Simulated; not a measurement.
Mn2WB4 (space group Immm)

```xyz
7
Lattice="-1.4973 1.5284 6.3701 1.4973 -1.5284 6.3701 1.4973 1.5284 -6.3701" Properties=species:S:1:pos:R:3 pbc="T T T"
Mn     0.0000     0.0000     2.3680
Mn     0.0000     0.0000    10.3723
B      0.0000     0.0000     4.4732
B      0.0000     0.0000     8.2671
B      1.4973     0.0000     5.4484
B      0.0000     1.5284     0.9217
W      1.4973     0.0000     0.0000
```

The slice is a (001) plane (indices of the conventional cell) through the point (0.186, 0.186, 0.000) (fractional), spanned by u = [011] and v = [101] in vectors of this cell: u (2.99 Å) and v (3.06 Å, at 90° to u). It covers one period; positions are fractions (u, v).

Computed with PBEsol (plane waves to 420 eV, PAW, scalar-relativistic). k mesh 12×12×12. Near the nuclei the fields are pseudised (PAW); where an atom keeps semicore shells as valence, they peak there. Mn2WB4 was relaxed with its symmetry unable to fall. Relaxed Mn2WB4 ends ferromagnetic. Spin-orbit coupling is left out, though W is heavy. This structure of Mn2WB4 comes from the Materials Project and wasn't matched to a measured cell, so whether it has been observed is unchecked. Other magnetic orders were not checked, so this need not be the ground state.

Three fields on this plane, each scaled to ten steps between its own extremes (0 low, 9 high; the total valence density on a logarithmic scale, the potential cut 8 eV below its top; x marks points blanked near nuclei; v = 0 in the bottom row):

Map A
```
|xxxxxxxx742110011247xxxxxxx|
|xxxxxxx96321100112369xxxxxx|
|xxxxxxx74321000012347xxxxxx|
|xxxxxxx53211000011235xxxxxx|
|xxxxxx4321100000011234xxxxx|
|xxxxx432211000000112234xxxx|
|xxx7532211000000001122357xx|
|886532211000000000011223568|
|54432211000xxxxxx0001122344|
|3322111000xxxxxxxx000111223|
|211111000xxxxxxxxxx00011111|
|111100000xxxxxxxxxx00000111|
|00000000xxxxxxxxxxxx0000000|
|00000000xxxxxxxxxxxx0000000|
|00000000xxxxxxxxxxxx0000000|
|111100000xxxxxxxxxx00000111|
|211111000xxxxxxxxxx00011111|
|3322111000xxxxxxxx000111223|
|54432211000xxxxxx0001122344|
|886532211000000000011223568|
|xxx7532211000000001122357xx|
|xxxxx432211000000112234xxxx|
|xxxxxx4321100000011234xxxxx|
|xxxxxxx53211000011235xxxxxx|
|xxxxxxx74321000012347xxxxxx|
|xxxxxxx96321100112369xxxxxx|
|xxxxxxxx742110011247xxxxxxx|
|xxxxxxxx742110011247xxxxxxx|
```

Map B
```
|xxxxxxxx631000000136xxxxxxx|
|xxxxxxx96321000012369xxxxxx|
|xxxxxxx85321100112358xxxxxx|
|xxxxxxx74322111122347xxxxxx|
|xxxxxx8543222222223458xxxxx|
|xxxxx865433333333334568xxxx|
|xxx8765444444444444445678xx|
|776554444445555554444445567|
|44333334455xxxxxx5544333334|
|2222233445xxxxxxxx544332222|
|111122345xxxxxxxxxx54322111|
|001122345xxxxxxxxxx54322110|
|00012234xxxxxxxxxxxx4322100|
|00012234xxxxxxxxxxxx4322100|
|00012234xxxxxxxxxxxx4322100|
|001122345xxxxxxxxxx54322110|
|111122345xxxxxxxxxx54322111|
|2222233445xxxxxxxx544332222|
|44333334455xxxxxx5544333334|
|776554444445555554444445567|
|xxx8765444444444444445678xx|
|xxxxx865433333333334568xxxx|
|xxxxxx8543222222223458xxxxx|
|xxxxxxx74322111122347xxxxxx|
|xxxxxxx85321100112358xxxxxx|
|xxxxxxx96321000012369xxxxxx|
|xxxxxxxx631000000136xxxxxxx|
|xxxxxxxx631000000136xxxxxxx|
```

Map C
```
|xxxxxxxx015899998510xxxxxxx|
|xxxxxxx00268999986200xxxxxx|
|xxxxxxx00368999986300xxxxxx|
|xxxxxxx00468899886400xxxxxx|
|xxxxxx0025678888765200xxxxx|
|xxxxx001456667766654100xxxx|
|xxx0001345555555555431000xx|
|000002344443222234444320000|
|00123454431xxxxxx1344543210|
|4455565431xxxxxxxx134565554|
|777777642xxxxxxxxxx24677777|
|888887641xxxxxxxxxx14678888|
|99998764xxxxxxxxxxxx4678999|
|99998763xxxxxxxxxxxx3678999|
|99998764xxxxxxxxxxxx4678999|
|888887641xxxxxxxxxx14678888|
|777777642xxxxxxxxxx24677777|
|4455565431xxxxxxxx134565554|
|00123454431xxxxxx1344543210|
|000002344443222234444320000|
|xxx0001345555555555431000xx|
|xxxxx001456667766654100xxxx|
|xxxxxx0025678888765200xxxxx|
|xxxxxxx00468899886400xxxxxx|
|xxxxxxx00368999986300xxxxxx|
|xxxxxxx00268999986200xxxxxx|
|xxxxxxxx015899998510xxxxxxx|
|xxxxxxxx015899998510xxxxxxx|
```

**Question.** Assign the maps to these fields: valence electron density; spin density, up minus down; electrostatic potential energy of an electron, from the cell's mean.

**Answer.** A is the spin density, up minus down; B is the valence electron density; C is the electrostatic potential energy of an electron, from the cell's mean.
